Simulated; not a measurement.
Input file for the program:

Input:
```yaml
crystal:
  lattice:
    - [1.5766, -5.5803, 0.0]
    - [1.5766, 5.5803, 0.0]
    - [0.0, 0.0, 4.9782]
  atoms:
    - { symbol: Ta, position: [0.90647, 0.09353, 0.49907] }
    - { symbol: Ta, position: [0.09353, 0.90647, 0.99907] }
    - { symbol: P, position: [0.56912, 0.43088, 0.38023] }
    - { symbol: P, position: [0.43088, 0.56912, 0.88023] }
    - { symbol: P, position: [0.29965, 0.70035, 0.19571] }
    - { symbol: P, position: [0.70035, 0.29965, 0.69571] }
kpoints:
  mp_grid: { grid: [8, 8, 5] }
basis: { xc_grid: 2 }
hamiltonian:
  xc: pbe
  pseudopotentials: { paw: { folder: ./paw }, kind: paw }
scf:
  occupations: { method: gaussian, width: 0.05 }
relax:
  f_tol: 0.02
  max_steps: 150
  cell: {}
output: { eigenvalues: true }
```

Output (shortened):

```
Pseudopotential: Ta, paw, valence charge 13
Pseudopotential: P, paw, valence charge 5
Functional definition: PBE
Crystal: 6 atoms, lattice volume = 87.595 Å³
Basis set: ecut = 420 eV, 1735 PW (Γ), exchange–correlation on 80×80×72 points (8 copies of the dense FFT grid, shifted against one another)
Bands: 29, of which v1, the nominal top of the filled ones, is band 23 counted from 1 (22 counted from 0)
Symmetry: 4 space group operations
Space group: Cmc21 (ITA 36), of the structure as read, at distance tolerance 4.4e-5 Å
k-points: 63 of 320 (time reversal used)
SCF 1 converged in 7 iterations: F = -22892.251857 eV  dr2 = 4.74e-8
relax step   1: F+E_penalty+E_count = -22892.25185672 eV  Δ(F+E_penalty+E_count) = +0.000e0 eV  max|allowed force component| = 9.735e-1 eV/Å  Δτ_max = 0.0000 Å  P = +21.342 GPa  Ω = 87.595 Å³  (7 SCF iters, dr2 threshold 1.00e-7 eV, accepted)
Crystal: 6 atoms, lattice volume = 97.288 Å³
Basis set: ecut = 420 eV, 1883 PW (Γ), exchange–correlation on 80×80×72 points (8 copies of the dense FFT grid, shifted against one another)
SCF 2 converged in 6 iterations: F = -22892.893926 eV  dr2 = 2.10e-7
relax step   2: F+E_penalty+E_count = -22892.89392618 eV  Δ(F+E_penalty+E_count) = -6.421e-1 eV  max|allowed force component| = 1.529e-1 eV/Å  Δτ_max = 0.0497 Å  P = -1.147 GPa  Ω = 97.288 Å³  energy of the carried Pulay correction = -1.672e-3 eV  (6 SCF …
Crystal: 6 atoms, lattice volume = 96.689 Å³
Basis set: ecut = 420 eV, 1871 PW (Γ), exchange–correlation on 80×80×72 points (8 copies of the dense FFT grid, shifted against one another)
SCF 3 converged in 6 iterations: F = -22892.898708 eV  dr2 = 2.04e-9
relax step   3: F+E_penalty+E_count = -22892.89870787 eV  Δ(F+E_penalty+E_count) = -4.782e-3 eV  max|allowed force component| = 6.607e-2 eV/Å  Δτ_max = 0.0091 Å  P = +0.045 GPa  Ω = 96.689 Å³  energy of the carried Pulay correction = -1.574e-3 eV  (6 SCF …
Crystal: 6 atoms, lattice volume = 96.657 Å³
SCF 4 converged in 6 iterations: F = -22892.900085 eV  dr2 = 2.29e-10
relax step   4: F+E_penalty+E_count = -22892.90008504 eV  Δ(F+E_penalty+E_count) = -1.377e-3 eV  max|allowed force component| = 4.346e-2 eV/Å  Δτ_max = 0.0028 Å  P = +0.072 GPa  Ω = 96.657 Å³  energy of the carried Pulay correction = -1.568e-3 eV  (6 SCF …
Crystal: 6 atoms, lattice volume = 96.730 Å³
SCF 5 converged in 6 iterations: F = -22892.900235 eV  dr2 = 7.08e-11
relax step   5: F+E_penalty+E_count = -22892.90023529 eV  Δ(F+E_penalty+E_count) = -1.502e-4 eV  max|allowed force component| = 7.967e-3 eV/Å  Δτ_max = 0.0029 Å  P = -0.012 GPa  Ω = 96.730 Å³  energy of the carried Pulay correction = -1.580e-3 eV  (6 SCF …
Crystal: 6 atoms, lattice volume = 96.730 Å³
Basis set: ecut = 420 eV, 1871 PW (Γ), exchange–correlation on 90×90×72 points (8 copies of the dense FFT grid, shifted against one another)
SCF 6 converged in 6 iterations: F = -22892.902289 eV  dr2 = 2.30e-13
relax step   6: F+E_penalty+E_count = -22892.90228909 eV  Δ(F+E_penalty+E_count) = -2.054e-3 eV  max|allowed force component| = 7.794e-3 eV/Å  Δτ_max = 0.0000 Å  P = +0.007 GPa  Ω = 96.730 Å³  stress off target by 3.24e-2 GPa  SCF on the basis re-selected at …
SCF converged after 6 iterations
Free energy (F): -22892.902289 eV
Harris-Foulkes:  -22892.902289 eV  (|F-HF|=7.28e-12)
Internal energy: -22892.897810 eV  (E = F + TS)
E sigma→0 (E₀):  -22892.900049 eV
Entropy (-TS):   -0.004479 eV (-0.747 meV/atom)
Fermi energy:    13.207299 eV
--- Per-component energies (eV) ---
  E_band       = -230.188174
  E_kinetic    = 1066.901704
  E_local      = -1790.313193  (includes V_loc(G=0)·N_el)
  E_nonlocal   = 106.322823
  E_hartree    = 670.090528
  E_xc         = -937.477773
  E_vxc        = -716.153647  (∫ρ·V_xc dr)
  E_paw        = -18842.120727  (= ΣΔE_a)
  E_vpaw       = -237.127104  (= ΣTr[D̂ρ^β])
  E_aug_tail   = 0.000181  (compensation charges beyond the density's cutoff)
  E_ewald      = -3166.301352
  E_smearing   = -0.004479  (= −TS)
  E_closure    = 0.000000  (closes the sum)
  Σ components = -22892.902289   (vs F -22892.902289, Δ=0.00e0)
--- Forces (eV/Å), atoms counted from 1 ---
  atom   1  Ta     0.00000000    -0.00221465    -0.00251191
  atom   2  Ta     0.00000000     0.00221465    -0.00251191
  atom   3  P      0.00000000    -0.00779411     0.00475838
  atom   4  P      0.00000000     0.00779411     0.00475838
  atom   5  P      0.00000000     0.00407142    -0.00224635
  atom   6  P      0.00000000    -0.00407142    -0.00224635
  max |Σ_I F_I| component: 2.42e-7 eV/Å
--- Stress (GPa, compression-positive) ---
        0.032418       0.000000       0.000000
        0.000000      -0.025369       0.000000
        0.000000       0.000000       0.012921
  P = ⅓ Tr σ = 0.0067 GPa (0.067 kbar)
--- Band table (eV; the first three rows and the last of 63) ---
  k-point 0: bands = ["-54.5738", "-54.5648", "-21.1578", "-21.1240", "-21.0840", "-21.0595", "-21.0203", "-21.0025", "-0.9588", "1.4371", "3.7153", "4.4210", "6.9674", "7.8747", "8.7596", "9.1309", "9.9577", "11.1433", "11.4197", "11.5793", "11.9807", …
  k-point 1: bands = ["-54.5729", "-54.5657", "-21.1578", "-21.1302", "-21.0816", "-21.0619", "-21.0160", "-21.0019", "-0.7348", "1.3147", "3.7497", "3.8889", "7.1535", "7.5038", "8.2015", "10.3341", "10.5014", "10.7985", "11.0711", "11.7091", "12.6005", …
  k-point 2: bands = ["-54.5707", "-54.5679", "-21.1542", "-21.1435", "-21.0755", "-21.0679", "-21.0078", "-21.0025", "-0.1094", "0.7283", "3.6029", "3.7380", "6.6088", "6.6167", "9.8446", "10.5456", "10.6505", "10.8371", "11.1703", "11.7433", "12.6878", …
  k-point 62: bands = ["-54.5707", "-54.5679", "-21.1580", "-21.1467", "-21.0756", "-21.0678", "-21.0052", "-20.9985", "0.5962", "0.6837", "2.6319", "2.6512", "8.0489", "8.7863", "9.2744", "9.8618", "10.8475", "10.8710", "10.9446", "11.3347", "12.1691", …
--- Relaxed structure (5 steps of the walk, 5 accepted, 1 SCFs on fresh bases) ---
  F+E_penalty+E_count = -22892.90228909 eV   max|allowed force component| = 7.794e-3 eV/Å   (the final SCF, on the basis selected at the relaxed cell)
  cell:  # Å, volume = 96.7300 Å³
    - [1.6590402715082626, -5.758073117150762, 0.0]
    - [1.6590402715082626, 5.758073117150762, 0.0]
    - [0.0, 0.0, 5.062874690124894]
  atoms:
    - { symbol: Ta, position: [0.9101933261805646, 0.08980667381943547, 0.5004791855950005] }
    - { symbol: Ta, position: [0.08980667381943547, 0.9101933261805646, 1.0004791855950004] }
    - { symbol: P, position: [0.5733119442592612, 0.42668805574073876, 0.3789020664714094] }
    - { symbol: P, position: [0.42668805574073876, 0.5733119442592612, 0.8789020664714094] }
    - { symbol: P, position: [0.2988115644280731, 0.7011884355719269, 0.19562874793359017] }
    - { symbol: P, position: [0.7011884355719269, 0.2988115644280731, 0.6956287479335903] }
```

Cost: roughly 60 core-seconds on shared cores.

Space group Cmc2_1. The start of the workflow was typed in or built on a structure type; neither database checked (COD, Materials Project) lists it. Its standing as an ambient phase is unchecked. The cell was relaxed with PBE under the symmetry of its start; whether a distortion lowers the energy is not shown. No spin polarisation was allowed. Spin–orbit coupling is left out wherever it is not named.

Potentials: the earlier of the program's two PAW sets.

The program is a plane-wave DFT code.
